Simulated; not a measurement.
An unnamed-code run. Input:

Unnamed-code input:
```yaml
crystal:
  lattice:
    - [2.4648665829, 0.0, 0.0]
    - [-1.2324332914, 2.1346370777, 0.0]
    - [0.0, 0.0, 6.7551251669]
  atoms:
    - { symbol: C, position: [0.0, 0.0, 0.25] }
    - { symbol: C, position: [0.0, 0.0, 0.75] }
    - { symbol: C, position: [0.3333333333, 0.6666666667, 0.25] }
    - { symbol: C, position: [0.6666666667, 0.3333333333, 0.75] }
kpoints:
  mp_grid: { grid: [19, 19, 6] }
  band_path:
    path:
      - [[0.0, 0.0, 0.0], [0.5, 0.0, 0.0], [0.3333333333, 0.3333333333, 0.0], [0.0, 0.0, 0.0], [0.0, 0.0, 0.5], [0.5, 0.0, 0.5], [0.3333333333, 0.3333333333, 0.5], [0.0, 0.0, 0.5]]  # Γ-M-K-Γ-A-L-H-A
      - [[0.5, 0.0, 0.5], [0.5, 0.0, 0.0]]  # L-M
      - [[0.3333333333, 0.3333333333, 0.5], [0.3333333333, 0.3333333333, 0.0]]  # H-K
    npoints: 12
basis: { xc_grid: 2 }
hamiltonian:
  xc: pbe
  dispersion: d3bj
  pseudopotentials: { kind: paw }
scf:
  n_extra_bands: 8
  convergence: { dr2_threshold: 0.0000000001 }
  occupations: { method: gaussian, width: 0.05 }
checkpoint: { write: metal.run }
output:
  forces: true
  stress: true
  eigenvalues: true
  cutoff_correction: 700 eV
  dos:
    e_range: [-15.0, 12.0]
    de: 0.05
    nscf_kmesh: { grid: [29, 29, 9] }
    projected: { site_lists: { cell: [C] } }
```

Output (shortened):

```
Pseudopotentials: kind: paw
Pseudopotential: C, paw, valence charge 4
Functional definition: PBE
Crystal: 4 atoms, lattice volume = 35.543 Å³
Basis set: ecut = 420 eV, 665 PW (Γ), exchange–correlation on 36×36×96 points (8 copies of the dense FFT grid, shifted against one another)
Bands: 16, of which v1, the nominal top of the filled ones, is band 8 counted from 1 (7 counted from 0)
Symmetry: 24 space group operations
Space group: P63/mmc (ITA 194), of the structure as read, at distance tolerance 3.3e-5 Å
k-points: 160 of 2166
Initial wavefunctions: pseudopotential atomic-orbital guess
Eigensolver: davidson
Functional: x = pbe(κ = 0.804, μ = 0.2195149727645171), c = pbe(β = 0.06672455060314922)
SCF iter   1: F=—  HF=-1004.339667 eV  |F-HF|=—  |Δ(HF+E_count)|=         —  Δρ=2.54e-3  dr2=1.94e-3  ethr=1.77e-3  ⟨swp⟩=5.0  Hψ=11978  notcnv=0  defer=173
all-band conjugate gradients solve this SCF's bands
preconditioner: auto → none
SCF iter   2: F=—  HF=-1004.340535 eV  |F-HF|=—  |Δ(HF+E_count)|=   8.68e-4  Δρ=1.25e-3  dr2=4.20e-4  ethr=1.22e-5  ⟨swp⟩=2.6  Hψ=4905  notcnv=0  defer=277
SCF iter   3: F=—  HF=-1004.340674 eV  |F-HF|=—  |Δ(HF+E_count)|=   1.39e-4  Δρ=1.79e-4  dr2=5.79e-6  ethr=2.62e-6  ⟨swp⟩=2.1  Hψ=3296  notcnv=0  defer=277
SCF iter   4: F=—  HF=-1004.340698 eV  |F-HF|=—  |Δ(HF+E_count)|=   2.40e-5  Δρ=5.89e-5  dr2=3.51e-7  ethr=3.62e-8  ⟨swp⟩=2.4  Hψ=3309  notcnv=0  defer=277
SCF iter   5: F=—  HF=-1004.340700 eV  |F-HF|=—  |Δ(HF+E_count)|=   1.44e-6  Δρ=4.43e-6  dr2=4.93e-9  ethr=2.19e-9  ⟨swp⟩=2.1  Hψ=3281  notcnv=0  defer=277
SCF iter   6: F=—  HF=-1004.340700 eV  |F-HF|=—  |Δ(HF+E_count)|=  2.48e-10  Δρ=1.07e-6  dr2=2.37e-10  ethr=3.08e-11  ⟨swp⟩=2.8  Hψ=3391  notcnv=0  defer=277
SCF iter   7: F=-1004.340700 eV  HF=-1004.340700 eV  |F-HF|=8.64e-12  |Δ(HF+E_count)|=  1.38e-10  Δρ=2.22e-7  dr2=1.35e-11  ethr=1.00e-12  ⟨swp⟩=8.8  Hψ=11185  notcnv=0
SCF 1 converged in 7 iterations: F = -1004.340700 eV  dr2 = 1.35e-11
NSCF: frozen V_eff on 111 k-points
NSCF: frozen V_eff on 425 k-points
SCF converged after 7 iterations
Free energy (F): -1004.340700 eV
Harris-Foulkes:  -1004.340700 eV  (|F-HF|=8.64e-12)
Internal energy: -1004.340700 eV  (E = F + TS)
E sigma→0 (E₀):  -1004.340700 eV
Estimated correction to a cutoff of 700 eV: -0.014012 eV
Fermi energy:    6.949065 eV
--- Per-component energies (eV) ---
  E_band       = -35.493439
  E_kinetic    = 363.787559
  E_local      = -618.104623  (includes V_loc(G=0)·N_el)
  E_nonlocal   = 109.226420
  E_hartree    = 187.324786
  E_xc         = -192.077199
  E_vxc        = -237.830429  (∫ρ·V_xc dr)
  E_paw        = -397.382500  (= ΣΔE_a)
  E_vpaw       = -27.221895  (= ΣTr[D̂ρ^β])
  E_aug_tail   = 0.000031  (compensation charges beyond the density's cutoff)
  E_ewald      = -456.494693
  E_disp       = -0.620479  (pairwise vdW)
  E_smearing   =  0.000000  (= −TS)
  E_closure    =  0.000000  (closes the sum)
  Σ components = -1004.340700   (vs F -1004.340700, Δ=0.00e0)
  [band-id]    e_kinetic+e_local+e_nonlocal+2·e_hartree+e_vxc+e_vpaw+e_augmentation_tail = -35.493367   (vs E_band -35.493439, Δ=7.16e-5)
--- Forces (eV/Å), atoms counted from 1 ---
  atom   1  C      0.00000000     0.00000000     0.00000000
  atom   2  C      0.00000000     0.00000000     0.00000000
  atom   3  C      0.00000000     0.00000000     0.00000000
  atom   4  C      0.00000000     0.00000000     0.00000000
  max |Σ_I F_I| component: 1.11e-16 eV/Å
--- Stress (GPa, compression-positive) ---
        0.030884       0.000000       0.000000
        0.000000       0.030884       0.000000
        0.000000       0.000000      -0.019485
  P = ⅓ Tr σ = 0.0141 GPa (0.141 kbar)
  The stress holds the Pulay correction. Without it, at fixed plane waves, as pw.x and ABINIT print it: P = -0.5316 GPa
  The stress includes an estimate of the error left by incomplete SCF convergence (largest component -0.0002 GPa).
--- Band table (eV; the first three rows and the last of 160) ---
  k-point 0: bands = ["-12.7385", "-12.4535", "-1.5815", "0.3189", "3.8882", "3.8882", "3.9048", "3.9048", "11.1413", "15.2520", "15.2520", "15.2992", "15.2992", "17.3066", "18.2599", "18.4612"]
  k-point 1: bands = ["-12.7205", "-12.4738", "-1.4737", "0.1629", "3.8894", "3.8894", "3.9037", "3.9037", "11.4729", "15.2552", "15.2552", "15.2963", "15.2963", "16.6645", "18.2689", "18.4443"]
  k-point 2: bands = ["-12.6706", "-12.5283", "-1.1688", "-0.2334", "3.8926", "3.8926", "3.9006", "3.9006", "12.3919", "15.2586", "15.2628", "15.2628", "15.2870", "15.2870", "18.3006", "18.4026"]
  k-point 159: bands = ["-6.1225", "-6.1225", "-5.3012", "-5.3012", "-3.5136", "-3.5136", "6.3923", "6.3923", "7.4226", "7.4226", "17.1318", "17.1318", "20.4225", "20.4225", "21.2287", "21.2287"]
  band table: 16 of 16 bands, residual norms ≤ 1.0e-3 eV
```

Cost: around 27 core-seconds (rough) on shared cores.

Space group P6_3/mmc (graphite). The PBE+D3(BJ) relaxation kept the symmetry of its start.

Potentials: the later of the program's two PAW sets.

The unnamed code is a plane-wave DFT program.
